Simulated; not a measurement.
YTiGe:
```cif
data_Ge2Ti2Y2
_chemical_formula_sum 'Y2 Ge2 Ti2'
_space_group_name_H-M_alt 'P4/nmm :1'
_space_group_IT_number 129
_space_group_name_Hall 'P 4ab 2ab -1ab'
_cell_length_a 4.06109
_cell_length_b 4.06109
_cell_length_c 7.68505
_cell_angle_alpha 90.000
_cell_angle_beta 90.000
_cell_angle_gamma 90.000
loop_
_space_group_symop_operation_xyz
  'x, y, z'
  '-y+1/2, x+1/2, z'
  '-x, -y, z'
  'y+1/2, -x+1/2, z'
  'x+1/2, -y+1/2, -z'
  '-y, -x, -z'
  '-x+1/2, y+1/2, -z'
  'y, x, -z'
  '-x+1/2, -y+1/2, -z'
  'y, -x, -z'
  'x+1/2, y+1/2, -z'
  '-y, x, -z'
  '-x, y, z'
  'y+1/2, x+1/2, z'
  'x, -y, z'
  '-y+1/2, -x+1/2, z'
loop_
_atom_site_label
_atom_site_type_symbol
_atom_site_symmetry_multiplicity
_atom_site_Wyckoff_symbol
_atom_site_fract_x
_atom_site_fract_y
_atom_site_fract_z
_atom_site_occupancy
Y1 Y 2 c 0.00000 0.50000 0.34243 1
Ge1 Ge 2 c 0.50000 0.00000 0.24347 1
Ti1 Ti 2 a 0.00000 0.00000 0.00000 1
```

Relaxed at zero pressure with DFT-PBE with PAW potentials.

Task: The volume is raised by 3 % and shape and atoms relax at that volume. What pressure results, and how do the axes share the change?

Result: -2.4 GPa; a 0.9 %, b 0.9 %, c 1.1 %; the energy rises by 5 meV/atom.

Task: Give the new structure.

Result: 
Space group P4/nmm, origin choice 1 (No. 129); a = b = 4.0985 Å, c = 7.7718 Å, α = β = γ = 90.00°

| atom | site | symmetry | x | y | z |
|---|---|---|---|---|---|
| Y | 2c | 4mm | 0.0000 | 0.5000 | 0.3404 |
| Ge | 2c | 4mm | 0.5000 | 0.0000 | 0.2419 |
| Ti | 2a | -4m2 | 0.0000 | 0.0000 | 0.0000 |

The phase is kept; no other phase was compared at this pressure.

The workflow started from an entry of the Crystallography Open Database (COD), which files this formula under 2 space groups. Its standing as an ambient phase is unchecked. The cell was relaxed with PBE under the symmetry of its start; its stability against distortions is not shown here. The run is not spin-polarised.

Potentials: the later of the program's two PAW sets.
